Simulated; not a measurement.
PaRe3 (AuCu3-type structure)

Level of theory: DFT, PBE+U (U_eff = 3 eV on Pa 5f), scalar-relativistic, collinear spin; plane waves to 420 eV with PAW datasets, Γ-centred 8×8×8 mesh, 0.05 eV Gaussian smearing. The datasets are the program's generated set soft_2.

```xyz
4
Lattice="4.1378 0.0000 0.0000 0.0000 4.1378 0.0000 0.0000 0.0000 4.1378" Properties=species:S:1:pos:R:3 pbc="T T T"
Pa    0.0000    0.0000    0.0000
Re    0.0000    2.0689    2.0689
Re    2.0689    2.0689    0.0000
Re    2.0689    0.0000    2.0689
```

The cell came from substitution into a structure type; no database entry of this phase was matched, which doesn't show that none exists.

Magnetic state: non-magnetic, site spin moments none.

Cell and atoms are those of this level's equilibrium.

The cell has space group Pm-3m (read at 0.01 Å). In it the stress is 0.00, 0.00, 0.00, 0.00, 0.00, 0.00 GPa and the largest force component 0.000 eV/Å. Each change below starts from this cell, without further relaxation. Stress is in GPa, positive in compression, in the order xx, yy, zz, yz, xz, xy; energies are counted from the cell above and are free energies with the smearing's entropy, which match forces and stress in a metal.

Q: What happens when atom 4 (Re) is moved by 0.20 Å along x?

A: The energy changes by 98.5 meV per cell, and the force on it along the shift is -1.082 eV/Å (−F/u = 5.41 eV/Å²). Stress: 1.15, 0.47, 2.12, 0.00, 0.00, 0.00.
```tsv
atom	Fx (eV/Å)	Fy	Fz
Pa1	1.105	0.000	0.000
Re2	0.310	0.000	0.000
Re3	-0.333	0.000	0.000
Re4	-1.082	0.000	0.000
```
In a harmonic crystal the energy would rise by −½F·u = ½ × 5.41 × 0.20² eV = 108.2 meV, close to the run's value; the rest is anharmonic or numerical.

Q: What stress follows from an engineering strain of 2 % in yz, atoms carried along?

A: 0.36, -0.01, -0.01, -0.50, 0.00, 0.00 GPa; the energy changes by 2.4 meV per cell.
The change of the stress over the strain gives a clamped-atom stiffness of about 25 GPa for this component.
In a harmonic crystal the energy would rise by V(½Cε² − σ₀ε), with σ₀ the stress of the unstrained cell, = 2.2 meV, close to the run's value; the rest is anharmonic or numerical.

Spin–orbit coupling, which matters for such heavy elements, is left out. The run wasn't fully tested for a lower electronic state. A U this large suits oxides and halides; in a less ionic compound it may overlocalise the f shell and swell the cell.

Time and hardware: 3 timed runs behind this (inputs of 4 atoms) took 82 to 87 s of wall time each, on 2 threads (processor not recorded). Launch command: `dft run input.yaml --threads 2 --pin off --max-ram 2662MiB --backend cpu --events-out ev --progress --plain --runs-dir out`. The program was a development build.
